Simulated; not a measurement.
EuNbO₃ (cubic perovskite, Pm-3m) at seven volumes, PBEsol (plane waves, PAW), scaled uniformly. One row is withheld.

```csv
V (Å³/atom),P (GPa)
11.714,22.47
12.100,13.73
12.487,6.31
12.873,0.00
13.259,?
13.645,-9.91
14.031,-13.77
```

### Question
Fit the shown pressures and predict the withheld one.

### Answer
P = (3/2)B₀(x^(7/2) − x^(5/2))[1 + (3/4)(B′ − 4)(x − 1)] with x = (V₀/V)^(2/3). Least squares on the six rows gives V₀ = 12.873 Å³/atom, B₀ = 193 GPa, B′ = 4.40. At V = 13.259, x = 0.9805 and P = -5.34 GPa. The run itself gave -5.36 GPa.

The workflow started from an entry of the Crystallography Open Database (COD, 500 K), which files this formula under 3 space groups. Whether it is the stable phase at ambient conditions was not checked. The cell was relaxed with PBEsol under the symmetry of its start; whether a distortion lowers the energy is not shown. Spin order of the final state: ferromagnetic, chosen from 4 collinear starts compared on coarse meshes (ties went to the first, and starts can fall back to one state), not a proven ground state. The 4f shell is in the valence, and the state reached may lie above the lowest one. No Hubbard U is applied. Spin–orbit coupling is left out wherever it is not named.

Potentials: the later of the program's two PAW sets.
